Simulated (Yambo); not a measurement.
Data:

```
NaMgF3
1.0
    1.48616    -4.95146     0.00000
    1.48616     4.95146     0.00000
    0.00000     0.00000     7.29114
F Na Mg
6 2 2
Cartesian
  1.48616  -1.26639   6.86716
  1.48617   1.26639   0.42398
  1.48617   1.26639   3.22159
  1.48616  -1.26639   4.06955
  1.48617   4.23786   1.82278
  1.48616  -4.23786   5.46836
  1.48616  -2.41730   1.82278
  1.48616   2.41730   5.46836
  0.00000   0.00000   0.00000
  0.00000   0.00000   3.64557
```

Workflow: norm-conserving PBEsol (Quantum ESPRESSO, 88 Ry, scalar-relativistic), then G0W0 in Yambo (4×4×2 Γ-centred k mesh, bands 5 to 136 and a 6 Ry block in the screening, 136 bands in G with the Bruneval-Gonze terminator, plasmon pole fitted at 27.2 eV).

Task: Give the PBEsol and G0W0 gaps between the band edges found on this mesh, and say where the edges lie.

Result: Edges: Γ → Γ. PBEsol: 6.95 eV; G0W0: 11.44 eV. Nearest settings tried, and what they do to the gap: 97 bands in W, 97 bands in G: +192 meV. Not varied: block, mesh. So the settings aren't converged at that level. 

Geometry of the Materials Project entry, not relaxed at this level.

The structure is a Materials Project entry; no match was found in the copy of COD used, and its stability was not checked.
